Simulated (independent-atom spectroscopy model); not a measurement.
BPd₅: microprobe k-ratios

Material: BPd₅, density 10.806 g/cm³ (from a DFT-relaxed cell). k-ratios are calculated against notional pure-element standards by Monte Carlo with 8000 tracks; absorption is included, secondary fluorescence is not, and H to Be give no line. Absorption of lines under 1 keV comes from tables that are poor there, so their k-ratios are uncertain by tens of per cent; lines near an edge of the matrix are ill-defined too.

Beam 10 keV at normal incidence, take-off angle 40°.

```
 line  mass share (%)  k-ratio  k / mass fraction  escaping fraction  mean depth (nm)
 B Kα             2.0   0.0286               1.44               0.50               95
Pd Lα            98.0    0.967               0.99               0.94               73
```

Run: 0.40 s of CPU time on 1 thread of Intel(R) Xeon(R) Processor @ 2.60GHz (shared host), peak memory 0.87 GiB. The time includes the standards where they had not yet been cached.
